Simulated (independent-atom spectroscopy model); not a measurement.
Calculated for a thin film: kinematic factor at the mean atomic weight, Rutherford cross section in the laboratory frame with L'Ecuyer screening, area = atoms × cross section. Energy loss, isotope splitting and nuclear resonances are left out, resolution is ideal, and atoms about as light as the ion give no peak. Conditions: 2 MeV ⁴He ions, scattering angle 160°.

**Question.** Every element of the compound shows at least one peak. Which elements are present, and in what ratio?

| energy (keV) | relative intensity |
| --- | --- |
| 1445 | 10.4 |
| 1483 | 12.4 |
| 1566 | 18.2 |
| 1643 | 100.0 |

In this model the signal per atom, relative to the largest, is 0.416 for the peak at 1445, 0.496 for the peak at 1483, 0.726 for the peak at 1566, 1.00 for the peak at 1643.

**Answer.** TiCrCuSe₄. Assignments: 1445 Ti, 1483 Cr, 1566 Cu, 1643 Se. Intensity over signal per atom gives Ti 10.4/0.416 ≈ 25, Cr 12.4/0.496 ≈ 25, Cu 18.2/0.726 ≈ 25, Se 100.0/1.00 ≈ 100, in the ratio 1 : 1 : 1 : 4.
